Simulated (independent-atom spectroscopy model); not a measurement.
# Ca₂CrIrO₆: ion backscattering

Material: Ca₂CrIrO₆, density 6.041 g/cm³ (from a DFT-relaxed cell). Simulated ion backscattering from a thin film (Rutherford cross sections with L'Ecuyer screening, mean atomic weights, no energy loss or resonances); ideal resolution, and atoms about as light as the ion give no peak.

Conditions: 2 MeV ⁷Li ions, scattering angle 170°.

```
energy (keV)  assignment  relative intensity  kinematic factor  cross section (b/sr)
         309           O                 4.4            0.1544                 0.124
         991          Ca                13.0            0.4955                  1.11
        1167          Cr                 9.6            0.5834                  1.64
        1730          Ir               100.0            0.8651                  17.1
```

Q: How do the shares of the listed intensity compare with the atomic fractions?

A: Ir: 78.8 % of the intensity, 10.0 % of the atoms; Ca: 10.2 % of the intensity, 20.0 % of the atoms; Cr: 7.5 % of the intensity, 10.0 % of the atoms; O: 3.4 % of the intensity, 60.0 % of the atoms. The Rutherford cross section grows roughly as Z².
